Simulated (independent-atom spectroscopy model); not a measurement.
# X-ray reflectivity of HfN / GaN

Model calculation of the specular X-ray reflectivity by Parratt recursion with Névot-Croce roughness and Henke factors; no beam divergence or background; θ is the grazing angle of incidence, not 2θ. Photon energy 8047.8 eV; layers from the top.

| layer | density (g/cm³) | thickness (nm) | roughness of its top (nm) |
| --- | --- | --- | --- |
| HfN | 13.23 | 30.7 | 0.11 |
| GaN | 6.15 | substrate | 0.23 |

```tsv
θ (°)	log₁₀ R
0.08	-0.01
0.11	-0.02
0.14	-0.02
0.17	-0.03
0.2	-0.03
0.23	-0.04
0.26	-0.04
0.29	-0.05
0.32	-0.06
0.35	-0.07
0.38	-0.09
0.41	-0.12
0.44	-0.19
0.47	-0.46
0.5	-0.66
0.53	-1.03
0.56	-1.14
0.59	-1.12
0.62	-1.58
0.65	-1.59
0.68	-1.44
0.71	-1.72
0.74	-2.13
0.77	-1.83
0.8	-1.79
0.83	-2.13
0.86	-2.46
0.89	-2.13
0.92	-2.06
0.95	-2.36
0.98	-2.76
1.01	-2.44
1.04	-2.29
1.07	-2.49
1.1	-2.96
1.13	-2.80
1.16	-2.53
1.19	-2.60
1.22	-3.00
1.25	-3.19
1.28	-2.82
1.31	-2.73
1.34	-2.97
1.37	-3.42
1.4	-3.17
1.43	-2.92
1.46	-2.99
1.49	-3.37
1.52	-3.57
1.55	-3.19
1.58	-3.08
1.61	-3.28
1.64	-3.73
1.67	-3.57
1.7	-3.27
1.73	-3.28
1.76	-3.59
1.79	-3.93
1.82	-3.57
1.85	-3.38
```

The reflectivity stays below one half from 0.47° on. Away from its ends the grid shows 10 minima deeper than 0.02 in log₁₀ R, and log₁₀ R is -3.4 at 1.85°.
